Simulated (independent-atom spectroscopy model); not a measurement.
Simulated microprobe data: single-scattering Monte Carlo (8000 tracks, Dirac elastic cross sections, Joy-Luo stopping), k-ratios against notional pure-element standards, absorption on the way out, no fluorescence or Coster-Kronig feeding. H to Be give no line.

**Question.** At 20 keV and take-off angle 40° a compound of density 7.309 g/cm³ gives the k-ratios Eu Lα 0.136, Zn Kα 0.848. It holds only these elements. What is its simplest formula?

**Answer.** The composition follows by iterating the matrix correction: EuZn₁₃, with mass fractions Eu 15.2 %, Zn 84.8 %. The matrix corrections, mass fraction over k-ratio, are Eu 1.12, Zn 1.00; the escaping fractions of the generated X-rays are Eu 0.95, Zn 0.97.

Run: 0.57 s of CPU time on 1 thread of Intel(R) Xeon(R) Processor @ 2.60GHz (shared host), peak memory 0.87 GiB. The time includes the standards where they had not yet been cached.
